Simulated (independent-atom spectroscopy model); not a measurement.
X-ray reflectivity of SiC / WSe₂ / C / SiO₂

Model calculation of the specular X-ray reflectivity by Parratt recursion with Névot-Croce roughness and Henke factors; no beam divergence or background; θ is the grazing angle of incidence, not 2θ. Photon energy 10000 eV; layers from the top.

```tsv
layer	density (g/cm³)	thickness (nm)	roughness of its top (nm)
SiC	3.21	35.1	0.36
WSe₂	8.17	21	0.81
C	2.18	21	0.91
SiO₂	2.2	substrate	0.15
```

```
θ (°)  log₁₀ R
 0.06     0.00
 0.07     0.00
 0.08     0.00
 0.09     0.00
  0.1    -0.01
 0.11    -0.01
 0.12    -0.01
 0.13    -0.01
 0.14    -0.01
 0.15    -0.01
 0.16    -0.01
 0.17    -0.01
 0.18    -0.02
 0.19    -0.02
  0.2    -0.03
 0.21    -0.05
 0.22    -0.17
 0.23    -0.35
 0.24    -0.10
 0.25    -0.11
 0.26    -0.20
 0.27    -0.35
 0.28    -0.28
 0.29    -0.25
  0.3    -0.35
 0.31    -0.71
 0.32    -1.73
 0.33    -2.13
 0.34    -2.56
 0.35    -2.07
 0.36    -1.28
 0.37    -1.06
 0.38    -1.09
 0.39    -1.36
  0.4    -1.93
 0.41    -2.30
 0.42    -1.94
 0.43    -1.90
 0.44    -2.19
 0.45    -2.53
 0.46    -2.16
 0.47    -1.89
 0.48    -1.88
 0.49    -2.11
  0.5    -2.62
 0.51    -2.64
 0.52    -2.19
 0.53    -2.01
 0.54    -2.04
 0.55    -2.27
 0.56    -2.77
 0.57    -3.45
 0.58    -3.08
 0.59    -2.90
  0.6    -3.14
 0.61    -4.41
 0.62    -3.33
 0.63    -2.67
 0.64    -2.42
 0.65    -2.39
```

The reflectivity stays below one half from 0.3° on. Away from its ends the grid shows 8 minima deeper than 0.02 in log₁₀ R, and log₁₀ R is -2.4 at 0.65°.
